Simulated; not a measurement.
This run works on a generated trial structure, not on a known crystal.

Input and command of a plane-wave DFT calculation:

```yaml
crystal:
  lattice:
    - [3.29571741, 0.0, 0.0]
    - [-1.6478587, 2.854175, 0.0]
    - [0.0, 0.0, 8.31236121]
  atoms:
    - { symbol: Al, position: [0.33333333, 0.66666667, 0.0] }
    - { symbol: Al, position: [0.0, 0.0, 0.5] }
    - { symbol: Al, position: [0.0, 0.0, 0.0] }
    - { symbol: Cr, position: [0.33333333, 0.66666667, 0.36508657], spin: 3.0 }
    - { symbol: Cr, position: [0.33333333, 0.66666667, 0.63491343], spin: 3.0 }
basis:
  ecutwfc: 420
kpoints:
  mp_grid: { grid: [6, 6, 2] }
hamiltonian:
  xc: pbe
scf:
  occupations: { method: gaussian, width: 0.2 }
  lower_state_search: "off"
output:
  forces: true
  stress: true
  eigenvalues: true
  populations: true
magnetization:
  spin_polarized: true
relax:
  adjacent_minimum: "off"
  f_tol: 0.08
  max_steps: 16
  cell: { stress_tol: 0.8 }
```

```bash
dft run input.yaml --threads 1 --pin off --max-ram 2560MiB --backend cpu --events-out ev --progress --plain --runs-dir out
```

Processor: Intel(R) Xeon(R) Processor @ 2.70GHz, 1 thread, on a host shared with other jobs.

Question: Estimate time, memory and problem size.

Answer: About 2.6 min, peak memory 0.41 GiB. It solves 27 bands at 14 k points (after reduction by symmetry) with about 2335 plane waves (on the last cell), in 151 SCF iterations over 14 ionic steps.
